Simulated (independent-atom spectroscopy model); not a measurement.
X-ray reflectivity of Rh / HfN / Ta / InP

Calculated: specular X-ray reflectivity by Parratt recursion with Névot-Croce roughness and Henke factors; no beam divergence or background; θ is the grazing angle of incidence, not 2θ. Photon energy 17479.3 eV; layers from the top.

```
layer  density (g/cm³)  thickness (nm)  roughness of its top (nm)
   Rh             11.6            18.7                       0.97
  HfN            13.64            30.5                       0.64
   Ta            16.29            10.9                       0.87
  InP             4.81       substrate                       0.46
```

(θ (°), log₁₀ R): (0.060, -0.01), (0.070, -0.01), (0.080, -0.01), (0.090, -0.01), (0.100, -0.01), (0.110, -0.01), (0.120, -0.01), (0.130, -0.02), (0.140, -0.02), (0.150, -0.02), (0.160, -0.02), (0.170, -0.03), (0.180, -0.03), (0.190, -0.04), (0.200, -0.06), (0.210, -0.13), (0.220, -0.79), (0.230, -0.83), (0.240, -0.78), (0.250, -0.97), (0.260, -1.52), (0.270, -1.49), (0.280, -2.00), (0.290, -1.53), (0.300, -1.78), (0.310, -1.61), (0.320, -1.93), (0.330, -2.13), (0.340, -1.97), (0.350, -3.82), (0.360, -2.08), (0.370, -2.31), (0.380, -2.87), (0.390, -2.08), (0.400, -2.45), (0.410, -3.10), (0.420, -2.46), (0.430, -3.10), (0.440, -3.23), (0.450, -2.82)

The reflectivity stays below one half from 0.22° on. Away from its ends the grid shows 9 minima deeper than 0.02 in log₁₀ R, and log₁₀ R is -2.8 at 0.45°. Above the critical angle this step would barely resolve the fastest fringes.
